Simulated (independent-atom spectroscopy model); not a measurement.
# X-ray reflectivity of HfN / SrTiO₃ / CoSi₂ / MgO / GaAs

Simulated: specular X-ray reflectivity by Parratt recursion with Névot-Croce roughness and Henke factors; no beam divergence or background; θ is the grazing angle of incidence, not 2θ. Photon energy 8047.8 eV; layers from the top.

| layer | density (g/cm³) | thickness (nm) | roughness of its top (nm) |
| --- | --- | --- | --- |
| HfN | 13.26 | 26 | 0.32 |
| SrTiO₃ | 4.59 | 1.82 | 0.61 |
| CoSi₂ | 4.42 | 14.3 | 0.61 |
| MgO | 3.28 | 1.94 | 0.65 |
| GaAs | 5.32 | substrate | 0.65 |

```
θ (°)  log₁₀ R
 0.07    -0.01
 0.09    -0.01
 0.11    -0.02
 0.13    -0.02
 0.15    -0.02
 0.17    -0.03
 0.19    -0.03
 0.21    -0.03
 0.23    -0.04
 0.25    -0.04
 0.27    -0.05
 0.29    -0.05
 0.31    -0.06
 0.33    -0.07
 0.35    -0.07
 0.37    -0.09
 0.39    -0.10
 0.41    -0.12
 0.43    -0.16
 0.45    -0.24
 0.47    -0.43
 0.49    -0.76
 0.51    -0.74
 0.53    -0.82
 0.55    -1.10
 0.57    -1.43
 0.59    -1.41
 0.61    -1.23
 0.63    -1.22
 0.65    -1.42
 0.67    -1.86
 0.69    -2.08
 0.71    -1.77
 0.73    -1.64
 0.75    -1.68
 0.77    -1.82
 0.79    -2.01
 0.81    -2.28
 0.83    -2.49
 0.85    -2.28
```

The reflectivity stays below one half from 0.47° on. Away from its ends the grid shows 4 minima deeper than 0.02 in log₁₀ R, and log₁₀ R is -2.3 at 0.85°.
